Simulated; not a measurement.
## Mg2TeS (R-3m) at 2 levels of theory

One geometry, relaxed with PBE; plane waves with PAW potentials, scalar-relativistic. No spin polarisation. Gaps are the least over mesh and band path; pressure is positive in compression.

```cif
data_structure
_symmetry_space_group_name_H-M 'P 1'
_symmetry_Int_Tables_number 1
_cell_length_a 6.8897
_cell_length_b 6.8897
_cell_length_c 6.8897
_cell_angle_alpha 33.455
_cell_angle_beta 33.455
_cell_angle_gamma 33.455
_cell_volume 88.52
loop_
_atom_site_label
_atom_site_type_symbol
_atom_site_fract_x
_atom_site_fract_y
_atom_site_fract_z
_atom_site_occupancy
Mg1 Mg 0.25888 0.25888 0.25888 1
Mg2 Mg 0.74112 0.74112 0.74112 1
Te1 Te 0.50000 0.50000 0.50000 1
S1 S 0.00000 0.00000 0.00000 1
```

```json
{"level": "PBE", "cutoff (eV)": "420", "k mesh": "12×12×12", "gap (eV)": "0.38", "pressure (GPa)": "0.0"}
```

**Question.** What comes out on the same cell with r2SCAN?

**Answer.**
```
 level  cutoff (eV)    k mesh  gap (eV)  pressure (GPa)
r2SCAN          500  12×12×12      0.91            -0.9
```

Spin-orbit coupling matters for the bands of heavy elements and is left out.

The structure comes from a generated guess; another structure or a mixture of phases may lie lower.

Wall time of the runs with 4 atoms in the input, where recorded: PBE cell relaxation, 68 s; PBE single point, 89 s; r2SCAN single point, 2.2 min. They ran on one thread of Intel Xeon at 2.8 GHz (Skylake/Cascade Lake). This isn't a like-for-like benchmark. The hosts were shared, and the program was a development build.
